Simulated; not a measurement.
A starting guess for ZnS:

```
CELL_PARAMETERS angstrom
      3.81200     0.00000     0.00000
     -1.90600     3.30129     0.00000
      0.00000     0.00000    18.68999
ATOMIC_POSITIONS crystal
  Zn 0.00000 0.00000 0.00000
  Zn 0.00000 0.00000 0.50000
  Zn 0.33333 0.66667 0.16667
  Zn 0.66667 0.33333 0.66667
  Zn 0.66667 0.33333 0.33333
  Zn 0.33333 0.66667 0.83333
  S  0.00000 0.00000 0.12500
  S  0.00000 0.00000 0.62500
  S  0.33333 0.66667 0.29167
  S  0.66667 0.33333 0.79167
  S  0.66667 0.33333 0.45833
  S  0.33333 0.66667 0.95833
```

Question: What pressure and largest force component does plane-wave PAW PBEsol find here?

Answer: -1.5 GPa and 0.03 eV/Å.

Question: Cell and atoms are relaxed under the start's symmetry. What changes?

Answer: The volume shrinks by 2.0 % and the energy changes by -2 meV/atom; space group P6_3mc. Structure at the end of this first relaxation, on a coarse k-mesh:
```
CELL_PARAMETERS angstrom
      3.78555     0.00000     0.00000
     -1.89278     3.27838     0.00000
      0.00000     0.00000    18.57451
ATOMIC_POSITIONS crystal
  Zn 0.00000 0.00000 0.00003
  Zn 0.00000 0.00000 0.50003
  Zn 0.33333 0.66667 0.16682
  Zn 0.66667 0.33333 0.66682
  Zn 0.66667 0.33333 0.33327
  Zn 0.33333 0.66667 0.83327
  S  0.00000 0.00000 0.12511
  S  0.00000 0.00000 0.62511
  S  0.33333 0.66667 0.29164
  S  0.66667 0.33333 0.79164
  S  0.66667 0.33333 0.45813
  S  0.33333 0.66667 0.95813
```

The workflow started from an entry of the Crystallography Open Database (COD). Its sites differ from those of the usual phase in this space group: another stacking or structure type. Symmetry was held in the PBEsol (later HSE06) relaxation; its stability against distortions is not shown here.

Potentials: the later of the program's two PAW sets.
